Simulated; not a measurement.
The cell whose phonons are given is a generated cell of Si2W: the first start was made by placing the elements on the sites of a structure type, and the end was not matched to a known phase here, so it may be hypothetical. Known forms of Si2W include space group No. 139.

Phonons of a relaxed structure of Si₂W by density-functional perturbation theory (low response-accuracy setting, no LO–TO term) at Γ and zone-boundary points with q components 0 or ½ of the primitive reciprocal vectors. All values below come from PBE (plane waves to 420 eV, PAW, scalar-relativistic). Γ-centred k-mesh 12×12×12, Fermi–Dirac smearing 0.05 eV. The values are rounded to 5 cm⁻¹; in metals and narrow-gap cells they move by 10 % and more with mesh and smearing.

```xyz
6
Lattice="-3.0018 3.0018 2.5902 3.0018 -3.0018 2.5902 3.0018 3.0018 -2.5902" Properties=species:S:1:pos:R:3 pbc="T T T"
Si     0.8424     3.8441     0.0000
Si     0.8424     2.1594     2.5902
Si     2.1594     0.8424     0.0000
Si     2.1594    -0.8424     2.5902
W      0.0000     0.0000     1.2951
W      0.0000     0.0000     3.8854
```

Space group I4/mcm (No. 140), AFLOW prototype A2B_tI12_140_h_a (C16, as in Al2Cu).

| q | wavenumbers (cm⁻¹; i marks imaginary) |
|---|---|
| Γ | 0 (×3), 80 (×2), 195, 200, 215 (×2), 225 (×2), 230, 325 (×2), 345, 380, 420 (×2) |
| N (½, 0, 0) | 120 (×2), 125 (×2), 180 (×2), 190 (×2), 210 (×2), 235 (×2), 340 (×2), 360 (×2), 420 (×2) |
| X (½, ½, 0) | 80i, 85, 110, 165, 170 (×2), 190, 200 (×2), 225, 230, 240, 315, 355 (×2), 360, 405, 430 |
| M (½, ½, ½) | 105, 125 (×2), 155 (×2), 180 (×3), 210, 220 (×2), 250, 335, 350 (×2), 385 (×2), 445 |

It is dynamically unstable: imaginary modes at X (½, ½, 0) (80i cm⁻¹).

Following the mode at X (½, ½, 0): The pattern moves Si by 1.00, W by 0.32 (largest amplitude of each element, relative to the largest of all) and lowers the symmetry to Cmcm (No. 63) in a cell of 12 atoms. On relaxation it ends in Cmcm (No. 63), which lies slightly lower in energy per atom than the parent; volume -0.8 %.

```cif
data_Si16W8
_chemical_formula_sum 'Si16 W8'
_space_group_name_H-M_alt 'Cmcm'
_space_group_IT_number 63
_space_group_name_Hall '-C 2c 2'
_cell_length_a 8.26985
_cell_length_b 5.29013
_cell_length_c 8.46673
_cell_angle_alpha 90.000
_cell_angle_beta 90.000
_cell_angle_gamma 90.000
loop_
_atom_site_label
_atom_site_type_symbol
_atom_site_symmetry_multiplicity
_atom_site_Wyckoff_symbol
_atom_site_fract_x
_atom_site_fract_y
_atom_site_fract_z
_atom_site_occupancy
Si1 Si 8 g 0.14445 0.27206 0.25000 1
Si2 Si 8 f 0.00000 0.69825 0.10917 1
W1 W 8 e 0.23544 0.00000 0.00000 1
```
(The calculation used a cell of 12 atoms; values per cell refer to that cell.)

No spin polarisation in the result.
